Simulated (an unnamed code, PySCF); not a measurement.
Task: Find candidates with dipole moment 1.5 to 2 D (PBE/def2-TZVPD, PySCF); atomisation energy 580 to 910 kcal/mol (CCSD(T)/CBS(cc-pVTZ,cc-pVQZ) + [CCSDT(Q) - CCSD(T)]/cc-pVDZ + core + X2C, the unnamed code); mean static polarisability 32 to 45 bohr³ (CAM-B3LYP/def2-TZVPD, PySCF).

Result: This is not unique; one that fits is 

```
substance                             dipole moment  atomisation energy  mean static polarisability                                                                                                                                        conditions
------------------------------------  -------------  ------------------  --------------------------  ------------------------------------------------------------------------------------------------------------------------------------------------
C2H6N (SMILES C[N]C, multiplicity 2)         1.71 D      769.1 kcal/mol                  36.7 bohr³  gas phase, geometry ωB97X-D3(BJ)/def2-TZVP; electronic, to ground-state atoms. No spin-orbit coupling; gas phase, geometry PBE0-D3(BJ)/def2-TZVP
```

Stability and synthesis are not judged here.
